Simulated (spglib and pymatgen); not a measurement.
Space group P4₂/mnm (No. 136); a = b = 4.0841 Å, c = 5.3459 Å, α = β = γ = 90.00°

```csv
atom,site,symmetry,x,y,z
N,4f,m.2m,0.0957,0.0957,0.0000
```

Question: List the strongest reflections for Cu Kα radiation (λ = 1.54184 Å).

Answer: Simulated powder pattern, Cu Kα, λ = 1.54184 Å (kinematic, ideal powder, no thermal factors, no anomalous dispersion; the 30 strongest lines at most, above 1 %, up to 2θ = 90°):

```tsv
2θ (°)	I/Imax (%)	hkl
27.48	100	(101)
30.97	23	(110)
33.53	19	(002)
35.33	6.6	(111)
44.36	1.8	(200)
46.28	11	(112)
49.93	4.8	(210)
52.98	2.4	(211)
56.33	7.2	(103)
56.73	1.3	(202)
61.49	4.1	(212)
67.15	3.9	(221)
70.46	1.1	(004)
75.77	2.0	(311)
78.93	1.3	(114)
85.78	1.8	(320)
86.81	1.6	(223)
```

Structure: Materials Project mp-570747, relaxed with DFT. Analysis: spglib and pymatgen, 0.01 Å.
